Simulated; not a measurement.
An input:

Input:
```yaml
crystal:
  lattice:
    - [-2.5957868311, 4.0056988435, 4.5467435348]
    - [2.5957868311, -4.0056988435, 4.5467435348]
    - [2.5957868311, 4.0056988435, -4.5467435348]
  atoms:
    - { symbol: K, position: [0.6996621691, 0.9496621691, 0.75] }
    - { symbol: K, position: [0.3003378309, 0.0503378309, 0.25] }
    - { symbol: Hg, position: [0.2810575601, 0.3371371407, 0.9439204194] }
    - { symbol: Hg, position: [0.7189424399, 0.6628628593, 0.0560795806] }
    - { symbol: Hg, position: [0.8932167212, 0.3371371407, 0.5560795806] }
    - { symbol: Hg, position: [0.1067832788, 0.6628628593, 0.4439204194] }
kpoints:
  mp_grid: { grid: [10, 10, 10] }
  band_path:
    path:
      - [[0.0, 0.0, 0.0], [0.5, 0.5, -0.5], [0.3314849011, 0.6685150989, -0.3314849011]]  # Γ-X-F_2
      - [[-0.3314849011, 0.3314849011, 0.3314849011], [0.0, 0.0, 0.0], [0.4440419735, -0.4440419735, 0.4440419735]]  # Σ_0-Γ-Y_0
      - [[0.5559580265, 0.4440419735, -0.4440419735], [0.5, 0.5, -0.5]]  # U_0-X
      - [[0.0, 0.0, 0.0], [0.0, 0.5, 0.0], [0.25, 0.25, 0.25], [0.5, 0.0, 0.0], [0.0, 0.0, 0.0], [0.0, 0.0, 0.5], [0.25, 0.25, 0.25]]  # Γ-R-W-S-Γ-T-W
    npoints: 10
hamiltonian:
  xc: r2scan
  pseudopotentials: { kind: paw }
scf:
  n_extra_bands: 12
  convergence: { dr2_threshold: 0.0000000001 }
  occupations: { method: gaussian, width: 0.1 }
checkpoint: { write: metal.run }
output:
  forces: true
  stress: true
  eigenvalues: true
  cutoff_correction: 700 eV
  dos:
    e_range: [-15.0, 12.0]
    de: 0.05
    nscf_kmesh: { grid: [14, 14, 14] }
    projected: { site_lists: { cell: [Hg, K] } }
```

Problem. How many symmetry operations and irreducible k-points will the run report?

Solution. 8 operations, 171 of 1000 k-points.

Problem. With a cutoff of 500 eV, how many plane waves at Γ?

Solution. 4751.

It took about 11 core-minutes (a rough figure) on shared server cores.

Space group Imma. The workflow started from a Materials Project entry (that database holds measured and hypothetical structures alike); the Crystallography Open Database files this formula in space group No. 74, but the cells were not matched. Its standing as an ambient phase is unchecked. The cell was relaxed with r²SCAN under the symmetry of its start; whether a distortion lowers the energy is not shown. Spin–orbit coupling is left out wherever it is not named.

Potentials: the later of the program's two PAW sets.

The program is a plane-wave DFT code.
